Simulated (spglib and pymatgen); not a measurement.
Space group Pnnm (No. 58); a = 5.7411 Å, b = 6.2216 Å, c = 2.9888 Å, α = β = γ = 90.00°

| atom | site | symmetry | x | y | z |
|---|---|---|---|---|---|
| Ge | 4g | ..m | 0.1696 | 0.6268 | 0.0000 |
| Pt | 2a | ..2/m | 0.0000 | 0.0000 | 0.0000 |

Q: Do the factor-group analysis of the Γ-point phonons.

A: Point group mmm, 6 atoms in the primitive cell, 18 modes. Γ = 2Ag + 2B1g + B2g + B3g + 2Au + 2B1u + 4B2u + 4B3u. Acoustic: B1u + B2u + B3u. IR active: B1u + 3B2u + 3B3u. Raman active: 2Ag + 2B1g + B2g + B3g. Silent: 2Au. (Labels as in phonopy's character tables, standard setting.)

The structure is the DFT-relaxed one (GGA, GGA+U or r2SCAN) of Materials Project entry mp-1543. By spglib and pymatgen, symprec 0.01 Å.
